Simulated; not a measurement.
The relaxed structure here is a generated cell of TaSi2: the first start was made by a random draw of sites in a space group, and the end was not matched to a known phase here, so it may be hypothetical. Known forms of TaSi2 include space group No. 181.

A relaxed structure of TaSi₂. Method: PBEsol (plane waves to 420 eV, PAW, scalar-relativistic).

```
CELL_PARAMETERS angstrom
      5.59104     0.00000     0.00000
      0.00000     5.59104     0.00000
      0.00000     0.00000     5.59104
ATOMIC_POSITIONS crystal
  Si 0.75000 0.75000 0.75000
  Si 0.25000 0.25000 0.75000
  Si 0.25000 0.75000 0.25000
  Si 0.75000 0.25000 0.25000
  Ta 0.50000 0.50000 0.50000
  Ta 0.00000 0.00000 0.00000
```

Problem. Determine the symmetry and give the standard cell with its independent sites.

Solution. Space group Pn-3m, origin choice 1 (No. 224); a = b = c = 5.591 Å, α = β = γ = 90.00°

```
atom  site  symmetry       x       y       z
----  ----  --------  ------  ------  ------
Si      4c      .-3m  0.7500  0.7500  0.7500
Ta      2a      -43m  0.0000  0.0000  0.0000
```

This is the AFLOW prototype A2B_cP6_224_b_a (C3, as in Cu2O).

Problem. Give the shortest distances between elements (the closest pairs, up to four, under 3.6 Å).

Solution. Si–Ta 2.42 Å.

```json
{
  "volume_per_atom": "29.13 Å³",
  "density": "4.51 g/cm³",
  "band_gap": "no gap (metallic)",
  "Density of states at the Fermi level": "about 0.78 states/eV/atom (0.05 eV Fermi–Dirac broadening, 9×9×9 k-mesh)"
}
```

No spin polarisation in the result.

The run could not lower the symmetry of its start; a shaken copy of this end point relaxes with PBEsol to P1 (No. 1), 1.79 eV/atom lower.
